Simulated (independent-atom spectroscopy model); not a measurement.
# ThCuPO: electron-excited X-ray lines

Material: ThCuPO, density 8.968 g/cm³ (from a DFT-relaxed cell). Calculated thin-foil intensities (RBEB ionisation, xraylib yields and rates) for an ideal detector. Only a fixed set of main lines is modelled (Kα, Kβ; from Sc Lℓ, Lη, Lα, Lβ1-4,6,15, Lγ1-3; from Gd Mα and Mβ, which are rough), and Siegbahn partners within 80 eV are merged at their weighted mean. Lines under 0.5 % are left out.

Input settings:

```yaml
task: "edx"
elements: ["Th", "Cu", "P", "O"]
counts: [1, 1, 1, 1]
density: 8.968   # g/cm^3
beam_energy: 80.0   # keV
range_end: 40   # keV
```

Conditions: 80 keV beam, spectrum up to 40 keV.

| energy (keV) | assignment | relative intensity |
| --- | --- | --- |
| 0.525 | O Kα1,2 | 31.4 |
| 0.811 | Cu Lℓ | 3.7 |
| 0.831 | Cu Lη | 0.87 |
| 0.930 | Cu Lα1,2 | 59.6 |
| 0.949 | Cu Lβ1 | 15.3 |
| 1.022 | Cu Lβ3,4 | 3.0 |
| 2.010 | P Kα1,2 | 51.7 |
| 2.136 | P Kβ1,3 | 2.3 |
| 2.996 | Th Mα1,2 | 100.0 |
| 3.147 | Th Mβ | 58.2 |
| 8.041 | Cu Kα1,2 | 46.4 |
| 8.905 | Cu Kβ1,3 | 6.2 |
| 11.118 | Th Lℓ | 2.2 |
| 12.809 | Th Lα2 | 3.7 |
| 12.968 | Th Lα1 | 32.6 |
| 14.970 | Th Lβ6 | 0.55 |
| 15.619 | Th Lβ2,15 | 7.5 |
| 15.641 | Th Lβ4 | 1.5 |
| 16.202 | Th Lβ1 | 11.0 |
| 16.426 | Th Lβ3 | 1.4 |
| 18.980 | Th Lγ1 | 2.4 |

Task: How do the shares of the listed intensity compare with the atomic fractions?

Result: Th: 50.0 % of the intensity, 25.0 % of the atoms; Cu: 30.6 % of the intensity, 25.0 % of the atoms; P: 12.2 % of the intensity, 25.0 % of the atoms; O: 7.1 % of the intensity, 25.0 % of the atoms. Ionisation cross sections and fluorescence yields differ from line to line.
